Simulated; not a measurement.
One crystal and one scan (energy against volume) at two levels, r2SCAN (plane waves to 500 eV, PAW, scalar-relativistic) and PBE (plane waves to 420 eV, PAW, scalar-relativistic), each from its own relaxed cell, both on a 13×13×13 k-mesh. The cell shown is that of r2SCAN.

hypothetical YbSi₂ (fluorite)

```yaml
crystal:
  lattice:
    - [0.00000, 3.21591, 3.21591]
    - [3.21591, 0.00000, 3.21591]
    - [3.21591, 3.21591, 0.00000]
  atoms:
    - { symbol: Yb, position: [0.00000, 0.00000, 0.00000] }
    - { symbol: Si, position: [0.25000, 0.25000, 0.25000] }
    - { symbol: Si, position: [0.75000, 0.75000, 0.75000] }
```

The volume is varied about the relaxed value V₀ at fixed cell shape. Symmetry pins the atoms to their sites.

The energy includes the smearing's −TS. The PAW data are the program's earlier set. YbSi2 is run without spin polarisation. YbSi2 was placed on the fluorite prototype; in this space group it isn't among the measured cells at hand, so it is a hypothetical phase, unless it forms under other conditions. YbSi2 was relaxed with its symmetry unable to fall. The f-shell state is unchecked: a lower one may exist. Percentages come from the unrounded values. Both scans cover V/V₀ from 0.840 to 1.160.

Results of r2SCAN:

* **Lattice constant a (Å)**: 6.432
* **Pressure at the smallest volume (GPa)**: 13.0
* **Energy cost of the largest compression (meV/atom)**: 126
* **Energy cost of the largest expansion (meV/atom)**: 74
* **Bulk modulus B₀ (third-order Birch-Murnaghan fit) (GPa)**: 53.6
* **Pressure derivative B₀′ (fit)**: 3.9

Problem. What does PBE give for the same quantities?

Solution. 
```
quantity                                                   PBE     r2SCAN − PBE
-------------------------------------------------------  -----  ---------------
Lattice constant a (Å)                                   6.457  -0.025 (-0.4 %)
Pressure at the smallest volume (GPa)                     12.6      +0.4 (+4 %)
Energy cost of the largest compression (meV/atom)          122        +4 (+3 %)
Energy cost of the largest expansion (meV/atom)             70        +4 (+6 %)
Bulk modulus B₀ (third-order Birch-Murnaghan fit) (GPa)   50.6    +3.0 (+5.8 %)
Pressure derivative B₀′ (fit)                              4.1      -0.2 (-5 %)
```

r2SCAN gives the higher value for: pressure at the smallest volume; energy cost of the largest compression; energy cost of the largest expansion; bulk modulus B₀. r2SCAN gives the lower value for: lattice constant a; pressure derivative B₀′.

(Under strain, the slope of the energy per volume gives the stress and its curvature an elastic modulus.)
